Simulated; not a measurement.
### Question
Each is relaxed and computed with plane-wave PAW PBEsol. Which is the only metal?
(A) GeMo3, A15 (Cr3Si type)
(B) LaMoN3, R3c (La on 6a, Mo on 6a, N on 18b)
(C) SrMoO4, I4_1/a (Sr on 4a, Mo on 4b, O on 16f)
(D) Ge3N4, Fd-3m (Ge on 16c, Ge on 8b, N on 32e)

### Answer
A, GeMo3, A15 (Cr3Si type). GeMo3: metal; SrMoO4: gap 3.72 eV (direct); LaMoN3: gap 1.05 eV (indirect); Ge3N4: gap 2.12 eV. Standing as an ambient phase not checked: GeMo3, A15 (Cr3Si type); SrMoO4, I4_1/a (Sr on 4a, Mo on 4b, O on 16f); LaMoN3, R3c (La on 6a, Mo on 6a, N on 18b). All cells were relaxed under the symmetry of their starts (and spin orders); stability against distortions was not tested throughout. Rows with no word on spin ran without spin polarisation. Spin–orbit coupling is left out wherever it is not named.

Potentials: the later of the program's two PAW sets.
